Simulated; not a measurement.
CaGaN in space group P4/nmm (No. 129; Ga on 2c, Ca on 2c, N on 2c) under volume change, the unnamed program at the PBEsol level (PAW), shape and atoms relaxed at each volume.

| V (Å³/atom) | E − E(relaxed) (meV/atom) | P (GPa) |
|---|---|---|
| 14.123 | ? | ? |
| 14.589 | 16.5 | 6.02 |
| 15.054 | ? | ? |
| 15.520 | 0.0 | 0.00 |
| 15.985 | 3.4 | -2.31 |
| 16.451 | 13.0 | -4.24 |
| 16.917 | 27.7 | -5.85 |

Q: What belongs in the gaps?

A: 
- 15.054, E − E(relaxed) (meV/atom): 3.9
- 15.054, P (GPa): 2.75
- 14.123, E − E(relaxed) (meV/atom): 39.4
- 14.123, P (GPa): 9.88

Q: What does a third-order Birch–Murnaghan fit give for V₀, B₀ and B′?

A: V₀ = 15.52 Å³/atom, B₀ = 83.6 GPa, B′ = 4.8.

The workflow started from an entry of the Crystallography Open Database (COD). Whether it is the stable phase at ambient conditions was not checked. The cell was relaxed with PBEsol under the symmetry of its start; whether a distortion lowers the energy is not shown. Scalar-relativistic: spin–orbit coupling is off unless named, which matters more the heavier the elements.

Potentials: the later of the program's two PAW sets.
